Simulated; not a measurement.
A slice through PbS (rock salt). The slice is one period of a {110} plane (indices of the conventional cell) through atoms, with edges u (4.25 Å) and v (6.01 Å, at 90° to u); positions are given as fractions (u, v).

Computed with PBE (plane waves to 420 eV, PAW, scalar-relativistic). k mesh 10×10×10. Near the nuclei the fields are pseudised (PAW); where an atom keeps semicore shells as valence, they peak there. PbS was relaxed with its symmetry unable to fall. Spin-orbit coupling is left out, though Pb is heavy. The PAW data are the program's earlier set. The relaxation of PbS began in Pnma and ended in this group.

```
|5566665544221111112244556666|
|6666665533221111112233556666|
|5555554422110000001122445555|
|4444333322110000001122333344|
|4433332211000000000011223333|
|4444332211000000000011223344|
|6666554422110000001122445566|
|8888775533221111112233557788|
|9999886644221111112244668899|
|9999886644221111112244668899|
|9999886644221111112244668899|
|8888775533221111112233557788|
|6666554422110000001122445566|
|4444332211000000000011223344|
|4433332211000000000011223333|
|4444333322110000001122333344|
|5555554422110000001122445555|
|6666665533221111112233556666|
|5566665544221111112244556666|
|2255665544331111113344556655|
```
Scale: ten equal steps from -1.76 (start of '0') to 0.92 (end of '9'), in the order '0123456789'. Values: log₁₀ of the valence density in e/Å³. The map has 14 points along u (two characters each, u = 0 at the left) and 20 along v (v = 0 in the bottom row). The scale is logarithmic, as a density can span decades between atoms and voids.

Problem. Where are the atoms on this slice, and which are they?

Solution. Pb at (0.00, 0.50); S at (0.00, 0.00).
